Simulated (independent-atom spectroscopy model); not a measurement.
**Angle-resolved photoemission from 1.4 nm NiO on Si**

Simulated: angle-resolved photoelectron peak ratio of a uniform film on a substrate, with effective attenuation lengths from TPP-2M inelastic mean free paths (nominal band gaps) corrected for elastic scattering by the single-scattering albedo, Dirac-Hartree-Slater cross sections, magic-angle geometry in the dipole approximation. Angles are from the surface normal. Film NiO (6.46 g/cm³) on Si (2.33 g/cm³), photon energy 1486.7 eV, peaks Ni 2p3/2 (film) and Si 2s (substrate).

Attenuation lengths: 1.03 nm for the film peak in the film, 1.95 nm for the substrate peak in the film and 2.75 nm in the substrate.

The ratio is R = R∞·[1 − exp(−d/(L_f cos θ))]/exp(−d/(L_s cos θ)), with L_f and L_s the first two lengths and R∞ = 5.783 the ratio of the bulk signals, which holds the third.

| emission angle (°) | film/substrate ratio |
| --- | --- |
| 0 | 8.82 |
| 10 | 8.98 |
| 20 | 9.51 |
| 30 | 10.5 |
| 40 | 12.3 |
| 45 | 13.6 |
| 50 | 15.6 |
| 55 | 18.4 |
